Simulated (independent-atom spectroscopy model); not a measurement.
Simulated: angle-resolved photoelectron peak ratio of a uniform film on a substrate, with effective attenuation lengths from TPP-2M inelastic mean free paths (nominal band gaps) corrected for elastic scattering by the single-scattering albedo, Dirac-Hartree-Slater cross sections, magic-angle geometry in the dipole approximation. Angles are from the surface normal. Film Au (19.28 g/cm³) on GaAs (5.32 g/cm³), photon energy 1253.6 eV, peaks Au 4f7/2 (film) and As 3p3/2 (substrate).

Attenuation lengths: 1.05 nm for the film peak in the film, 1.01 nm for the substrate peak in the film and 1.98 nm in the substrate.

Q: The model is R = R∞·[1 − exp(−d/(L_f cos θ))]/exp(−d/(L_s cos θ)), with L_f and L_s the lengths of the film and substrate peaks in the film, and R∞ = 5.672 the ratio of the two bulk signals. How thick is the film?

| emission angle (°) | film/substrate ratio |
| --- | --- |
| 0 | 16.8 |
| 10 | 17.3 |
| 20 | 18.9 |
| 30 | 22.3 |
| 40 | 28.8 |
| 45 | 34.5 |
| 50 | 43.3 |
| 55 | 58.0 |

A: d = 1.4 nm. At normal emission 1 − exp(−d/L_f) = 0.738 and exp(−d/L_s) = 0.249, which gives R ≈ 16.8.
